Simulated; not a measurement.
MgSe (wurtzite)

```
MgSe
1.0
    4.22009     0.00000     0.00000
   -2.11005     3.65471     0.00000
    0.00000     0.00000     6.78303
Mg Se
2 2
Direct
  0.66667   0.33333   0.49761
  0.33333   0.66667   0.99761
  0.66667   0.33333   0.87739
  0.33333   0.66667   0.37739
```

The slice is a (1 -1 0 0) plane (indices of the conventional cell) through the point (0.333, 0.667, 0.377) (fractional), spanned by u = [110] and v = [001] in vectors of this cell: u (4.22 Å) and v (6.78 Å, at 90° to u). It covers one period; positions are fractions (u, v).

All values below come from PBEsol (plane waves to 420 eV, PAW, scalar-relativistic). k mesh 9×9×5. Inside the PAW spheres the values are not all-electron values, and peaks at nuclei hang on which shells count as valence. MgSe was relaxed with its symmetry unable to fall. This structure of MgSe comes from the Materials Project and wasn't matched to a measured cell, so whether it has been observed is unchecked; the measured ambient cells at hand have space group No. 225.

Three fields on this plane, each scaled to ten steps between its own extremes (0 low, 9 high; the total valence density on a logarithmic scale, the potential cut 8 eV below its top; x marks points blanked near nuclei; v = 0 in the bottom row):

Map A
```
|xxxx3001111003xxx|
|xxxx2111111112xxx|
|xxx321122221123xx|
|x2222223333222222|
|11233444444443321|
|22455555445555542|
|xx57776555567775x|
|xxxx8765555678xxx|
|xxxx8765445678xxx|
|xxxx6653333566xxx|
|xxxxx43222234xxxx|
|xxxx3211001123xxx|
|xxxx2100000012xxx|
|xxx210000000012xx|
|44321000000001234|
|44322100000012234|
|44332111111112334|
|33333222222223333|
|23333344444433333|
|22234456666544322|
|11234578888754321|
|00124579999754210|
|00013579999753100|
|x2112467887642112|
|xxx212467764212xx|
|xxxx2123443212xxx|
|xxxx2012332102xxx|
|xxxxx00122100xxxx|
```

Map B
```
|xxxx0578888750xxx|
|xxxx1789999871xxx|
|xxx058999999850xx|
|x0047899999987400|
|23468999999998643|
|12357899999987532|
|xx02578999987520x|
|xxxx3689999863xxx|
|xxxx0578998750xxx|
|xxxx0478888740xxx|
|xxxxx46777764xxxx|
|xxxx0466666640xxx|
|xxxx2566556652xxx|
|xxx146665566641xx|
|00256776556776520|
|45678887777888765|
|77889988888899887|
|88999999889999998|
|99999999889999999|
|99999988888899999|
|99999887777889999|
|88898876556788988|
|55678765445678765|
|x0156654334566510|
|xxx046543345640xx|
|xxxx1565445651xxx|
|xxxx0566556650xxx|
|xxxxx57777775xxxx|
```

Map C
```
|xxxx9753223579xxx|
|xxxx8643113468xxx|
|xxx975321123579xx|
|x9976421001246799|
|88765320000235678|
|77654210000124567|
|xx54321100112345x|
|xxxx3222222223xxx|
|xxxx3333333333xxx|
|xxxx4444444444xxx|
|xxxxx55566555xxxx|
|xxxx5566666655xxx|
|xxxx5667777665xxx|
|xxx455677776554xx|
|33344566776654433|
|11233456666543321|
|11123345555433211|
|00012234444322100|
|00011223333221100|
|11111122222211111|
|33222111111112223|
|55443221111223445|
|77665432222345667|
|x9876543223456789|
|xxx976533335679xx|
|xxxx9754334579xxx|
|xxxx9754334579xxx|
|xxxxx75433457xxxx|
```

Q: Assign the maps to these fields: density of the lowest conduction band (whole band as if filled, smooth part); valence electron density; electrostatic potential energy of an electron, from the cell's mean.

A: A is the density of the lowest conduction band (whole band as if filled, smooth part); B is the electrostatic potential energy of an electron, from the cell's mean; C is the valence electron density.
